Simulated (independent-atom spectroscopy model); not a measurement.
## X-ray reflectivity of Ru / Fe / Si

Calculated: specular X-ray reflectivity by Parratt recursion with Névot-Croce roughness and Henke factors; no beam divergence or background; θ is the grazing angle of incidence, not 2θ. Photon energy 8047.8 eV; layers from the top.

```
layer  density (g/cm³)  thickness (nm)  roughness of its top (nm)
   Ru            10.61            50.8                       0.86
   Fe             7.64            22.5                       0.18
   Si             2.33       substrate                       0.51
```

(θ (°), log₁₀ R): (0.060, -0.01), (0.070, -0.01), (0.080, -0.01), (0.090, -0.01), (0.100, -0.02), (0.110, -0.02), (0.120, -0.02), (0.130, -0.02), (0.140, -0.02), (0.150, -0.02), (0.160, -0.03), (0.170, -0.03), (0.180, -0.03), (0.190, -0.03), (0.200, -0.03), (0.210, -0.04), (0.220, -0.04), (0.230, -0.04), (0.240, -0.04), (0.250, -0.05), (0.260, -0.05), (0.270, -0.05), (0.280, -0.06), (0.290, -0.06), (0.300, -0.06), (0.310, -0.07), (0.320, -0.07), (0.330, -0.08), (0.340, -0.08), (0.350, -0.09), (0.360, -0.10), (0.370, -0.10), (0.380, -0.12), (0.390, -0.13), (0.400, -0.14), (0.410, -0.17), (0.420, -0.20), (0.430, -0.25), (0.440, -0.34), (0.450, -0.45)

The reflectivity stays below one half from 0.44° on. Away from its ends the grid shows no minima deeper than 0.02 in log₁₀ R, and log₁₀ R is -0.5 at 0.45°.
